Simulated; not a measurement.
Notes on CSN₂

```
CELL_PARAMETERS angstrom
1.73728 3.00906 0.00000
-1.73728 3.00906 0.00000
0.00000 0.00000 10.15485
ATOMIC_POSITIONS crystal
S 0.00000 0.00000 0.50000
S 0.00000 0.00000 0.00000
N 0.66670 0.66660 0.38050
N 0.33340 0.33330 0.88050
N 0.66670 0.66660 0.11950
N 0.33330 0.33330 0.61950
C 0.66670 0.66660 0.25000
C 0.33340 0.33330 0.75000
```

The numbers come from plane-wave PAW DFT: PBE, no spin polarisation, 420 eV, 11×11×4 Γ-centred k points, fermi-dirac occupations (width 0.1355 eV). Nothing was relaxed.

Forces: The largest is on N5 (and as large on other atoms): 4.07 eV/Å, components (0.00, 0.00, 4.07). It makes 0° with the line to a nearest neighbour, C7 at 1.33 Å, pointing towards it.
Stress: The pressure is -13.2 GPa (compression positive), so with the atoms held at these fractions the cell would first shrink; the forces are large, so a full relaxation may end otherwise. The principal stresses -41.2, 0.7, 0.7 GPa differ, so its shape would change too.
Formation energy: 1.42 eV an atom against the elements' usual phases (free molecules for gases, crystals otherwise, with no correction for O₂ or N₂), so at this geometry it isn't bound against them. Relaxing would lower it.
Electronic structure: It is a metal, with about 6.2 states/eV a cell as the mean within 0.25 eV of the Fermi level, mostly S p (57 %), N p (16 %) and C p (14 %).

Origin: a known structure type with other elements, at an estimated volume, so it need not be a known compound. Caveats: many states at the Fermi level without spin polarisation, so a magnetic state may lie lower; atoms or cell far from equilibrium.

The run behind this (8 atoms in its input) took 92 s of wall time on one thread (processor not recorded). The program was a development build.
